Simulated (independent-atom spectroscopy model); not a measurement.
X-ray reflectivity of WS₂ / MoS₂ / Si

Model calculation of the specular X-ray reflectivity by Parratt recursion with Névot-Croce roughness and Henke factors; no beam divergence or background; θ is the grazing angle of incidence, not 2θ. Photon energy 6930.3 eV; layers from the top.

```
layer  density (g/cm³)  thickness (nm)  roughness of its top (nm)
  WS₂             6.62            5.61                       0.58
 MoS₂             4.38            5.06                       0.19
   Si             2.33       substrate                       0.41
```

| θ (°) | log₁₀ R |
| --- | --- |
| 0.1 | -0.02 |
| 0.15 | -0.03 |
| 0.2 | -0.05 |
| 0.25 | -0.07 |
| 0.3 | -0.19 |
| 0.35 | -0.33 |
| 0.4 | -0.52 |
| 0.45 | -0.78 |
| 0.5 | -1.11 |
| 0.55 | -1.46 |
| 0.6 | -1.75 |
| 0.65 | -1.91 |
| 0.7 | -1.98 |
| 0.75 | -2.06 |
| 0.8 | -2.19 |
| 0.85 | -2.39 |
| 0.9 | -2.69 |
| 0.95 | -3.12 |
| 1 | -3.72 |
| 1.05 | -3.82 |
| 1.1 | -3.43 |
| 1.15 | -3.21 |
| 1.2 | -3.12 |
| 1.25 | -3.13 |
| 1.3 | -3.22 |
| 1.35 | -3.37 |
| 1.4 | -3.57 |
| 1.45 | -3.80 |
| 1.5 | -3.98 |
| 1.55 | -4.05 |
| 1.6 | -4.05 |
| 1.65 | -4.05 |
| 1.7 | -4.10 |
| 1.75 | -4.24 |
| 1.8 | -4.48 |
| 1.85 | -4.90 |
| 1.9 | -5.81 |
| 1.95 | -6.07 |
| 2 | -5.12 |
| 2.05 | -4.77 |

The reflectivity stays below one half from 0.35° on. Away from its ends the grid shows 2 minima deeper than 0.02 in log₁₀ R, and log₁₀ R is -4.8 at 2.05°.
